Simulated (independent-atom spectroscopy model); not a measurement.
**X-ray reflectivity of GaN / Al₂O₃ / Ga₂O₃ / SiO₂**

Simulated: specular X-ray reflectivity by Parratt recursion with Névot-Croce roughness and Henke factors; no beam divergence or background; θ is the grazing angle of incidence, not 2θ. Photon energy 6930.3 eV; layers from the top.

```tsv
layer	density (g/cm³)	thickness (nm)	roughness of its top (nm)
GaN	5.94	1.9	0.63
Al₂O₃	3.94	3.99	0.63
Ga₂O₃	5.42	5.26	0.9
SiO₂	2.2	substrate	0.78
```

```
θ (°)  log₁₀ R
  0.1    -0.01
 0.15    -0.01
  0.2    -0.02
 0.25    -0.03
  0.3    -0.13
 0.35    -0.28
  0.4    -0.54
 0.45    -0.97
  0.5    -1.66
 0.55    -3.10
  0.6    -2.43
 0.65    -2.01
  0.7    -1.92
 0.75    -1.97
  0.8    -2.12
 0.85    -2.36
  0.9    -2.68
 0.95    -3.01
    1    -3.14
 1.05    -3.06
  1.1    -2.99
 1.15    -2.99
  1.2    -3.07
 1.25    -3.23
  1.3    -3.47
 1.35    -3.78
  1.4    -4.07
 1.45    -4.13
  1.5    -4.02
 1.55    -3.93
  1.6    -3.92
 1.65    -3.97
  1.7    -4.10
 1.75    -4.29
  1.8    -4.53
 1.85    -4.79
  1.9    -4.96
 1.95    -5.00
    2    -4.98
 2.05    -4.99
  2.1    -5.06
 2.15    -5.20
  2.2    -5.40
 2.25    -5.67
  2.3    -5.96
 2.35    -6.14
  2.4    -6.14
 2.45    -6.10
  2.5    -6.10
 2.55    -6.16
  2.6    -6.29
 2.65    -6.49
  2.7    -6.73
 2.75    -6.96
  2.8    -7.08
 2.85    -7.08
  2.9    -7.06
 2.95    -7.08
    3    -7.15
 3.05    -7.26
```

The reflectivity stays below one half from 0.4° on. Away from its ends the grid shows 5 minima deeper than 0.02 in log₁₀ R, and log₁₀ R is -7.3 at 3.05°.
